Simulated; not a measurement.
**Relaxing Al2ZnGaN4**

The calculation used DFT LDA, scalar-relativistic, plane waves, PAW. Settings: 420 eV cutoff, 8×8×8 k-mesh, Gaussian smearing of 0.10 eV, no spin polarisation.

What was changed: 2 of 4 Ga sites taken by Zn, cell and atoms relaxed.

Command:

```bash
dft run input.yaml --threads 2 --pin off --max-ram 5120MiB --backend cpu --events-out ev --progress --plain --runs-dir out
```

Input:

```yaml
crystal:
  lattice:
    - [-3.0815635033, -3.0815635033, -4.504833995]
    - [3.0815635033, -3.0815635033, 4.504833995]
    - [-3.0815635033, 3.0815635033, 4.504833995]
  atoms:
    - { symbol: Al, position: [0.0, 0.0, 0.5] }
    - { symbol: Al, position: [0.0, 0.5, 0.0] }
    - { symbol: Al, position: [0.5, 0.0, 0.0] }
    - { symbol: Al, position: [0.5, 0.5, 0.5] }
    - { symbol: Zn, position: [0.5, 0.0, 0.5] }
    - { symbol: Ga, position: [0.5, 0.5, 1.0] }
    - { symbol: Ga, position: [1.0, 0.0, 1.0] }
    - { symbol: Zn, position: [1.0, 0.5, 0.5] }
    - { symbol: "N", position: [0.25, 0.3679420962, 0.6179420962] }
    - { symbol: "N", position: [0.25, 0.8679420962, 0.1179420962] }
    - { symbol: "N", position: [0.75, 0.3679420962, 0.1179420962] }
    - { symbol: "N", position: [0.75, 0.8679420962, 0.6179420962] }
    - { symbol: "N", position: [0.75, 0.8820579038, 0.1320579038] }
    - { symbol: "N", position: [0.75, 0.3820579038, 0.6320579038] }
    - { symbol: "N", position: [0.25, 0.8820579038, 0.6320579038] }
    - { symbol: "N", position: [0.25, 0.3820579038, 0.1320579038] }
basis:
  ecutwfc: 420
kpoints:
  mp_grid: { grid: [8, 8, 8] }
hamiltonian:
  xc: lda
scf:
  occupations: { method: gaussian, width: 0.1 }
output:
  forces: true
  stress: true
  eigenvalues: true
relax:
  adjacent_minimum: "off"
  f_tol: 0.015
  max_steps: 60
  cell: { stress_tol: 0.15 }
```

F is the free energy. Steps run on the plane waves of an earlier cell, but the last one, and at times one on the way, on a freshly chosen basis, so a repeated geometry can differ a little in energy.

Steps:

| step | F − F(1) (eV) | largest force component (eV/Å) | V (Å³/atom) | P (GPa) |
| --- | --- | --- | --- | --- |
| 1 | 0.0000 | 0.626 | 10.695 | 0.02 |
| 2 | -0.0597 | 0.302 | 10.697 | 0.02 |
| 3 | -0.0796 | 0.041 | 10.703 | -0.01 |
| 4 | -0.0799 | 0.012 | 10.703 | -0.01 |
| 5 | -0.0816 | 0.013 | 10.703 | 0.00 |

Relaxed structure:

```cif
data_structure
_symmetry_space_group_name_H-M 'P 1'
_symmetry_Int_Tables_number 1
_cell_length_a 6.2489
_cell_length_b 6.2489
_cell_length_c 6.2489
_cell_angle_alpha 89.163
_cell_angle_beta 120.226
_cell_angle_gamma 120.744
_cell_volume 171.26
loop_
_atom_site_label
_atom_site_type_symbol
_atom_site_fract_x
_atom_site_fract_y
_atom_site_fract_z
_atom_site_occupancy
Al1 Al 0.99719 0.00044 0.49763 1
Al2 Al 0.00281 0.50044 0.00325 1
Al3 Al 0.50281 0.00044 0.00325 1
Al4 Al 0.49719 0.50044 0.49763 1
Zn1 Zn 0.50000 0.99973 0.49973 1
Ga1 Ga 0.50000 0.49903 0.99903 1
Ga2 Ga 0.00000 0.99903 0.99903 1
Zn2 Zn 0.00000 0.49973 0.49973 1
N1 N 0.25426 0.36806 0.62232 1
N2 N 0.24574 0.86806 0.11379 1
N3 N 0.74574 0.36806 0.11379 1
N4 N 0.75426 0.86806 0.62232 1
N5 N 0.75000 0.87893 0.12893 1
N6 N 0.75000 0.38531 0.63531 1
N7 N 0.25000 0.88531 0.63531 1
N8 N 0.25000 0.37893 0.12893 1
```

Symmetry: Amm2, No. 38, orthorhombic system. The conventional cell has a = 3.089 Å, b = 6.228 Å, c = 8.902 Å, α = 90.00°, β = 90.00°, γ = 90.00°. Al (site symmetry m) has 4 N at 1.87 to 1.88 Å as nearest neighbours. Zn (site symmetry mm2) has 4 N at 1.96 to 1.97 Å as nearest neighbours. Ga (site symmetry mm2) has 4 N at 1.92 to 1.93 Å as nearest neighbours. Around N (site symmetry m) lie 2 Al at 1.87 Å and 1 Ga at 1.92 Å and 1 Zn at 1.97 Å. N (site symmetry mm2) is surrounded by 2 Al at 1.88 Å and 2 Ga at 1.93 Å. Around N (site symmetry mm2) lie 2 Al at 1.88 Å and 2 Zn at 1.96 Å.

The run converged. The run took 3.1 min on 2 threads of Oxide Virtual Turin-like Processor (Zen 5), on a shared host, peak memory 1.1 GiB.